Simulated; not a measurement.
ZrTiO₄:
```
ZrTiO4
1.0
    4.71472     0.00000     0.00000
    0.00000    11.82492     0.00000
    0.00000     0.00000     4.94463
Zr Ti O
4 4 16
Direct
  0.50000   0.33380   0.75000
  0.50000   0.66620   0.25000
  0.00000   0.16620   0.25000
  0.00000   0.83380   0.75000
  0.50000   0.07236   0.75000
  0.50000   0.92764   0.25000
  0.00000   0.42764   0.25000
  0.00000   0.57236   0.75000
  0.73012   0.05265   0.42830
  0.26988   0.94735   0.57170
  0.76988   0.44735   0.92830
  0.23012   0.55265   0.07170
  0.23012   0.44735   0.57170
  0.76988   0.55265   0.42830
  0.26988   0.05265   0.07170
  0.73012   0.94735   0.92830
  0.78026   0.68753   0.91473
  0.21974   0.31247   0.08527
  0.71974   0.81247   0.41473
  0.28026   0.18753   0.58527
  0.28026   0.81247   0.08527
  0.71974   0.18753   0.91473
  0.21974   0.68753   0.58527
  0.78026   0.31247   0.41473
```

Relaxed with r²SCAN.

Task: Give charges and volumes of the independent atoms from Bader basins, r²SCAN (plane waves, PAW).

Result: 

```
atom  Bader charge (e)  Bader volume (Å³)
----  ----------------  -----------------
Zr1              +2.73               10.3
Ti5              +2.35                6.7
O9               -1.27               12.7
O17              -1.27               13.2
```

Space group Pbcn. The start of the workflow was typed in or built on a structure type; neither database checked (COD, Materials Project) lists it. Whether it is the stable phase at ambient conditions was not checked. The r²SCAN relaxation kept the symmetry of its start; its stability against distortions is not shown here. The workflow began spin-polarised and lost its moments.

Potentials: the later of the program's two PAW sets.
